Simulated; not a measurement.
The relaxed structure here is a generated cell of WC: the first start was made by placing the elements on the sites of a structure type, and the end was not matched to a known phase here, so it may be hypothetical. Known forms of WC include space group No. 187.

One stationary structure of WC. Space group I4₁md (No. 109). All values below come from r2SCAN (plane waves to 500 eV, PAW, scalar-relativistic).

Space group I4₁md (No. 109); a = b = 2.873 Å, c = 10.088 Å, α = β = γ = 90.00°

```
atom  site  symmetry       x       y       z
----  ----  --------  ------  ------  ------
W       4a      2mm.  0.0000  0.0000  0.7493
C       4a      2mm.  0.0000  0.0000  0.1667
```
(The calculation used a cell of 4 atoms; values per cell refer to that cell.)

```yaml
volume_per_atom: 10.41 Å³
band_gap: no gap (metallic)
Density of states at the Fermi level: about 0.043 states/eV/atom (0.05 eV Fermi–Dirac broadening, 23×23×23 k-mesh)
shortest_distances: C–W 2.20 Å; W–W 2.87 Å; C–C 2.87 Å
k-mesh: 23×23×23
```

Band energies at high-symmetry points (eV from the Fermi level; labels of this space group; no spin-orbit coupling), from −5 eV up to 2.7 eV:

| point | energies |
|---|---|
| Γ | -4.89 -3.85 -3.64 -3.09 -3.09 -2.14 -2.14 2.04 |
| X | -3.62 -3.62 -0.80 -0.80 |
| P | -4.00 -4.00 -0.64 -0.64 |
| N | -4.57 -4.37 -3.41 -2.90 -2.39 -0.78 0.38 2.27 |
| M | -4.41 -4.41 -4.06 -4.06 -0.57 -0.57 2.47 2.47 |
| S | -4.52 -4.12 -3.46 -3.39 -2.27 -0.42 0.08 |
| S0 | -4.52 -4.12 -3.46 -3.39 -2.27 -0.42 0.08 |
| R | -3.59 -3.59 -0.88 -0.88 |

No spin polarisation in the result.

The run could not lose the symmetry of its start, so the end can be a saddle point.
